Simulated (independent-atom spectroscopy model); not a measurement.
X-ray reflectivity of WSe₂ / MgO

Simulated: specular X-ray reflectivity by Parratt recursion with Névot-Croce roughness and Henke factors; no beam divergence or background; θ is the grazing angle of incidence, not 2θ. Photon energy 8047.8 eV; layers from the top.

```tsv
layer	density (g/cm³)	thickness (nm)	roughness of its top (nm)
WSe₂	9.22	1.61	0.33
MgO	3.58	substrate	0.54
```

(θ (°), log₁₀ R): (0.100, -0.01), (0.150, -0.02), (0.200, -0.03), (0.250, -0.05), (0.300, -0.64), (0.350, -1.04), (0.400, -1.29), (0.450, -1.48), (0.500, -1.64), (0.550, -1.77), (0.600, -1.89), (0.650, -2.00), (0.700, -2.11), (0.750, -2.20), (0.800, -2.29), (0.850, -2.38), (0.900, -2.47), (0.950, -2.55), (1.000, -2.64), (1.050, -2.72), (1.100, -2.80), (1.150, -2.88), (1.200, -2.96), (1.250, -3.04), (1.300, -3.12), (1.350, -3.21), (1.400, -3.29), (1.450, -3.37), (1.500, -3.45), (1.550, -3.54), (1.600, -3.62), (1.650, -3.71), (1.700, -3.79), (1.750, -3.88), (1.800, -3.96), (1.850, -4.05), (1.900, -4.14), (1.950, -4.23), (2.000, -4.31), (2.050, -4.40), (2.100, -4.49), (2.150, -4.57), (2.200, -4.66), (2.250, -4.74), (2.300, -4.82), (2.350, -4.90), (2.400, -4.97), (2.450, -5.05), (2.500, -5.11), (2.550, -5.18)

The reflectivity stays below one half from 0.3° on. Away from its ends the grid shows no minima deeper than 0.02 in log₁₀ R, and log₁₀ R is -5.2 at 2.55°.
